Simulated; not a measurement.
# NbSnSe, first-principles data

NbSnSe:
```
NbSnSe
1.0
    3.88524     0.00000     0.00000
    0.00000     3.88524     0.00000
    0.00000     0.00000     7.92278
Nb Sn Se
2 2 2
Direct
  0.00000   0.50000   0.72282
  0.50000   0.00000   0.27718
  0.00000   0.00000   0.00000
  0.50000   0.50000   0.00000
  0.50000   0.00000   0.61998
  0.00000   0.50000   0.38002
```

Space group P4/nmm (No. 129); conventional cell a = 3.8852 Å, b = 3.8852 Å, c = 7.9228 Å, α = 90.00°, β = 90.00°, γ = 90.00°.

Method: plane-wave PAW PBEsol. Geometry: relaxed at this level of theory. Other levels are named where they apply.

### Cell and energy

| Property | Value |
|---|---|
| Volume per atom | 19.93 Å³ |
| Density | 8.07 g/cm³ |
| Formation energy from the elements (no fitted shifts) | -0.22 eV/atom |

### Electronic structure

| Quantity | Value |
|---|---|
| Electronic character | metallic (no gap) |
| Density of states at the Fermi level | 0.72 states/eV per atom (mean over ±0.08 eV) |
| Gap with spin–orbit coupling | none (metallic) |

### Magnetism

| Item | Value |
|---|---|
| Magnetic order | non-magnetic (starting moments vanished) |

### Mechanics

| Item | Result |
|---|---|
| Bulk modulus (Birch–Murnaghan fit) | 118 GPa |
| Pressure derivative B′ | 4.7 |

### Phonons

| Property | Result |
|---|---|
| Highest zone-centre frequency | 241 cm^-1 |
| Zone-centre stability | no imaginary mode at Γ |

The start of the workflow was typed in or built on a structure type; neither database checked (COD, Materials Project) lists it. Its standing as an ambient phase is unchecked. The cell was relaxed with PBEsol under the symmetry of its start. The workflow began spin-polarised and lost its moments. The volume moved by -19 % from the start of the relaxation. As this level gives no gap, phonon frequencies hold no LO–TO term and depend on the k-mesh and smearing (Fermi–Dirac, 0.1 eV here). The references are the lowest solids computed at this level, not always the standard phases. Scalar-relativistic: spin–orbit coupling is off unless named, which matters more the heavier the elements.

Potentials: the earlier of the program's two PAW sets. The files were generated under PBE; for other functionals the program regenerates the frozen cores, and for LDA and PBEsol the local potential too.
